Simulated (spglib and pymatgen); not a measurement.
```cif
data_C2Al2Ti4
_chemical_formula_sum 'Ti4 Al2 C2'
_space_group_name_H-M_alt 'P63/mmc'
_space_group_IT_number 194
_space_group_name_Hall '-P 6c 2c'
_cell_length_a 3.05745
_cell_length_b 3.05745
_cell_length_c 13.68598
_cell_angle_alpha 90.000
_cell_angle_beta 90.000
_cell_angle_gamma 120.000
loop_
_atom_site_label
_atom_site_type_symbol
_atom_site_symmetry_multiplicity
_atom_site_Wyckoff_symbol
_atom_site_fract_x
_atom_site_fract_y
_atom_site_fract_z
_atom_site_occupancy
Ti1 Ti 4 f 0.33333 0.66667 0.08401 1
Al1 Al 2 d 0.66667 0.33333 0.25000 1
C1 C 2 a 0.00000 0.00000 0.00000 1
```

Question: Describe the stacking of atomic layers parallel to (110) and the surface mesh of an ideal cut.

Answer: Surface mesh 5.296 Å × 13.686 Å, angle 90.0°, area 72.48 Å². The stacking repeats (up to a lateral shift) every 1.529 Å. Layers (atoms within 0.1 Å grouped), per mesh:

| layer | height (Å) | atoms | gap to next (Å) |
|---|---|---|---|
| 1 | 0.00 | Al2 Ti4 C2 | 1.53 |

Coordinates from mp-12990 of the Materials Project (computed, not measured). Analysis: spglib and pymatgen, 0.01 Å.
